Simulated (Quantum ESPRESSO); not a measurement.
Field gradients of K₂GeF₆ from PBE PAW (JTH datasets; density from pw.x of a modified build of Quantum ESPRESSO, gradients reconstructed from it by a script), 22.5 Ha, k-mesh 5×5×5 through Γ:

```xyz
9
Lattice="5.6058 0.0000 0.0000 -2.8029 4.8548 0.0000 0.0000 0.0000 4.6077" Properties=species:S:1:pos:R:3 pbc="T T T"
K      0.0000     3.2365     3.2705
K      2.8029     1.6183     1.3371
Ge     0.0000     0.0000     0.0000
F      4.3056     0.7506     3.5943
F     -1.5027     4.1041     1.0134
F      2.8029     3.3535     3.5943
F      0.0000     1.5013     1.0134
F      1.3001     0.7506     3.5943
F      1.5027     4.1041     1.0134
```
The cell was made here from a computed Materials Project entry: K1 and its equivalents moved by 0.04 Å along (0.00, 0.00, 1.00), space group kept. The parent is K2GeF6 in P-3m1; whether this form has been observed was not checked. Stability against distortions was not tested.

Vzz is the sum of three terms, each taken along its main axis: the smooth valence density, the ions (nucleus and frozen core) with the augmentation charges of all other spheres, and the all-electron minus smooth density in the atom's own sphere. The split hangs on the datasets.  Cores are frozen. Against all-electron runs on small test molecules, this scheme's |Vzz| missed by +10 % on K, −6 to +4 % (−29 % in KF) on F. Ge had no test against all-electron runs.

```tsv
site	smooth valence density	ions and other spheres	own sphere	Vzz (a.u.)
K (atoms 1, 2)	0.045	-0.043	___	___
Ge (atom 3)	0.057	-0.053	___	___
F (atoms 4, 5, 6, 7, 8, 9)	-0.062	0.310	___	___
```

Fill in the missing entries.


- K (atoms 1, 2), own sphere: 0.038
- K (atoms 1, 2), Vzz (a.u.): 0.041
- Ge (atom 3), own sphere: 0.107
- Ge (atom 3), Vzz (a.u.): 0.110
- F (atoms 4, 5, 6, 7, 8, 9), own sphere: 1.161
- F (atoms 4, 5, 6, 7, 8, 9), Vzz (a.u.): 1.409
